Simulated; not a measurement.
SiNi₃ (Cu3Au type, Pm-3m), a = b = c = 3.461 Å, α = β = γ = 90.00°.

Relaxed with PBEsol.

Question: Decompose the optical modes at the zone centre into irreducible representations, and say which are infrared and Raman allowed.

Answer: Point group m-3m: Γ_opt = 2T1u + T2u. Infrared: T1u. Raman: none.

Question: Assign frequencies (DFPT, plane-wave PAW PBEsol).

Answer: T2u 207, T1u 240, T1u 337 cm⁻¹.

Symmetry was held in the PBEsol relaxation; of distortions, only those at the zone centre were tested. No spin polarisation was allowed. As this level gives no gap, phonon frequencies hold no LO–TO term and depend on the k-mesh and smearing (Fermi–Dirac, 0.1 eV here).

Potentials: the later of the program's two PAW sets.
